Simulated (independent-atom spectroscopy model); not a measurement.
# Sr₂Zr₇O₁₆: X-ray fluorescence

Material: Sr₂Zr₇O₁₆, density 5.562 g/cm³ (from a DFT-relaxed cell). Calculated with the Sherman equation for a thick sample under monochromatic light: primary fluorescence only, ideal detector. Only a fixed set of main lines is modelled (Kα, Kβ; from Sc Lℓ, Lη, Lα, Lβ1-4,6,15, Lγ1-3; from Gd Mα and Mβ, which are rough), and Siegbahn partners within 80 eV are merged at their weighted mean. Lines under 1 keV or 0.3 % are left out.

Conditions: 8.048 keV photons, incidence 60°, take-off 40° from the surface.

```csv
energy (keV),assignment,relative intensity,depth (μm)
1.582,Sr Lℓ,0.68,0.80
1.649,Sr Lη,0.31,0.88
1.792,Zr Lℓ,4.5,1.1
1.806,"Sr Lα1,2",23.3,1.1
1.872,Sr Lβ1,12.1,1.2
1.876,Zr Lη,2.0,1.2
1.943,"Sr Lβ3,4",2.2,0.93
2.042,"Zr Lα1,2",100.0,0.92
2.124,Zr Lβ1,50.6,1.0
2.171,Zr Lβ6,0.72,1.1
2.196,"Zr Lβ3,4",13.5,1.1
2.196,"Sr Lγ2,3",0.33,1.1
2.219,"Zr Lβ2,15",1.4,1.0
2.304,Zr Lγ1,0.37,0.60
2.503,"Zr Lγ2,3",1.0,0.58
```

The depth is the 1/e sampling depth of each line in this geometry.

No peak is listed for O: its lines are not excited, lie outside the range or fall under the cut.
